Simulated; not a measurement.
**Question.** Zr (bcc (W type), Im-3m) is relaxed with plane-wave PAW r²SCAN. What lattice parameters of the conventional cell result?

**Answer.** a = 3.582 Å.

This is a known high-temperature phase of the composition, computed here at zero pressure and temperature. Symmetry was held in the r²SCAN relaxation. At this level the phase is mechanically unstable. The run is not spin-polarised.

Potentials: the earlier of the program's two PAW sets.
